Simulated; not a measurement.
The computed numbers are results of PBEsol, scalar-relativistic (collinear spin) in a plane-wave PAW code at 420 eV, 12×12×12 k-mesh, Gaussian smearing of 0.05 eV; PAW files: the program's generated set soft_2.

A crystal of composition XTl2, relaxed at this level of theory, gives this pattern between 10° and 80°.

Cu Kα1 powder pattern (kinematic, no thermal factors).
```csv
2θ (°),relative intensity
32.94,100
34.98,43
44.09,11
50.30,16
57.47,21
61.44,35
69.08,12
73.89,5
73.99,10
```

Question: Which lattice and cell does the pattern come from?

Answer: Tetragonal, space group I4/mmm (No. 139), a = 3.625 Å, b = 3.625 Å, c = 12.315 Å, α = 90.00°, β = 90.00°, γ = 90.00°. The line positions fix the lattice at most, not the space group, and lines under 1 % of the strongest aren't listed; this is the group of the computed cell.

A compound XTl2 has these computed properties.

```json
{
 "Band gap": "zero (metallic)",
 "Density of states at the Fermi level": "0.89 states/(eV·atom)",
 "Magnetic state": "ferromagnetic (the only order tried)",
 "Site spin moments": "X 6.99 μB",
 "Spin moment of the cell": "7.45 μB",
 "f electrons (orthogonalised atomic orbitals)": "X 7.20"
}
```

Sites: X on 2a, Tl on 4e.

Question: Which element is X?
A. Ac
B. Th
C. Cm
D. Ra

Answer: C. X is Cm, so the compound is CmTl2.

This is a trial structure made by placing the elements on a prototype's sites, so it needn't be the stable form.

Without a U the 5f levels of Cm lie too near the Fermi level, so their share of the states there, and what hangs on it, is overstated. For elements this heavy, spin–orbit coupling would shift levels and gaps; it isn't included here. The run wasn't fully tested for a lower electronic state. Site moments are of spin, integrated over atomic spheres. Only parallel moments were tried, so the real magnetic order may be another.

Run time: the run behind this (3 atoms in its input, 2 SCF iterations) needed 35 s of wall time on 4 threads (processor not recorded). The program was a development build.
